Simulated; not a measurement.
A starting guess for Ir:

```xyz
1
Lattice="2.5122 0.0000 0.0000 0.0000 2.5122 0.0000 0.0000 0.0000 2.5122" Properties=species:S:1:pos:R:3 pbc="T T T"
Ir     0.0000     0.0000     0.0000
```

**Question.** What pressure does PBEsol (plane waves, PAW) find here?

**Answer.** 10.5 GPa.

**Question.** Cell and atoms are relaxed under the start's symmetry. What changes?

**Answer.** The volume grows by 3.6 % and the energy changes by -18 meV/atom; space group Pm-3m. Structure at the end of this first relaxation, on a 13 × 13 × 13 k-mesh:
```xyz
1
Lattice="2.5416 0.0000 0.0000 0.0000 2.5416 0.0000 0.0000 0.0000 2.5416" Properties=species:S:1:pos:R:3 pbc="T T T"
Ir     0.0000     0.0000     0.0000
```

The cell is a constructed one: a structure type filled with these elements; neither database checked (COD, Materials Project) lists it. It is not the phase usual at ambient conditions (space group No. 225). The cell was relaxed with PBEsol under the symmetry of its start; whether a distortion lowers the energy is not shown. No spin polarisation was allowed. Spin–orbit coupling is left out wherever it is not named.

Potentials: the earlier of the program's two PAW sets. The files were generated under PBE; for other functionals the program regenerates the frozen cores, and for LDA and PBEsol the local potential too.
